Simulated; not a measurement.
K2Au2SeN8O23 — N-14 nuclear quadrupole resonance

Cell: a COD entry, relaxed with PBE at fixed cell and then changed (atom 29 (O) replaced by Se, ions relaxed).

```xyz
36
Lattice="8.3814 0.0000 0.0000 0.0000 7.1400 0.0000 -5.1438 0.0000 8.6222" Properties=species:S:1:pos:R:3 pbc="T T T"
K     1.6232    0.0317    4.2821
K     3.7055    3.7711    0.0347
Au   -0.0632   -0.0759   -0.0397
Au   -2.5588    3.6139    4.2905
N     1.6045    5.2501    7.0520
N    -0.8821    1.8391    5.8283
N     1.6279    1.6722    1.3982
N     4.1454    5.4523    2.8996
N     6.0338    0.8589    1.5000
N    -0.1224    4.2608    2.9780
N    -2.8454    6.4482    7.0165
N     3.5176    2.7944    5.7303
O     6.4415    7.1410    2.2670
O    -0.5182    3.2874    2.3347
O    -3.2976    0.2452    6.3812
O     3.9676    3.6739    6.4463
O     2.2742    6.4185    6.8941
O    -1.7444    2.8786    5.9875
O     0.8449    0.5996    1.6392
O     4.9609    4.4022    2.6305
O     5.0589    1.5889    1.6590
O     0.9201    4.8744    2.7899
O    -1.8297    5.8043    6.7572
O     2.5145    2.1197    5.9262
O     6.6848    1.0793    0.3271
O    -0.8890    4.7308    3.9803
O    -3.4878    6.0263    8.1383
O     4.1622    2.5013    4.5665
Se    1.7189    4.3986    8.6685
O    -0.6448    1.4480    4.6912
O     1.6671    2.1180    0.2544
O     4.0092    5.8115    4.0635
O     1.0338    4.8716    6.0437
O    -0.4308    1.4083    6.8760
O     2.2324    2.1000    2.3721
O     3.6035    5.9359    1.9128
```

Atoms are numbered from 1 in the order listed; like atoms form one site, named after its first atom.

The numbers come from a DFT calculation (PBE, plane waves and PAW, scalar-relativistic, 420 eV cutoff, Γ-centred 3×3×3 k-points, Fermi–Dirac smearing 0.02 eV).

N-14: I = 1, Q = 20.44 mb (year-2017 value). Static lattice, zero field.

Task: Predict the zero-field N-14 lines of each site.

Result: For I = 1 the lines are ν± = (3/4)|C_Q|(1 ± η/3) and ν₀ = |C_Q|η/2.

```tsv
site	atoms	V_zz (10²¹ V/m²)	C_Q (MHz)	η	line frequencies (MHz)
N5	5	3.92	1.94	0.33	0.322, 1.29, 1.61
N6	6	1.85	0.915	0.74	0.336, 0.518, 0.854
N7	7	1.76	0.871	0.82	0.356, 0.475, 0.831
N8	8	1.80	0.890	0.79	0.350, 0.492, 0.843
N9	9	1.83	0.904	0.82	0.369, 0.494, 0.863
N10	10	1.72	0.851	0.97	0.413, 0.432, 0.845
N11	11	1.74	0.861	0.79	0.339, 0.476, 0.815
N12	12	1.75	0.865	0.78	0.336, 0.481, 0.816
```

The relaxation (14 steps) took 6.4 min of wall time (25 min of CPU time) and 2.7 GiB at its peak, on 4 threads of AMD EPYC 7R43 64-Core Processor (Zen 3) (x86_64; 48 cores open to the job, memory cap 8.0 GiB, no GPU), a shared host with a load of 0.2 a core.
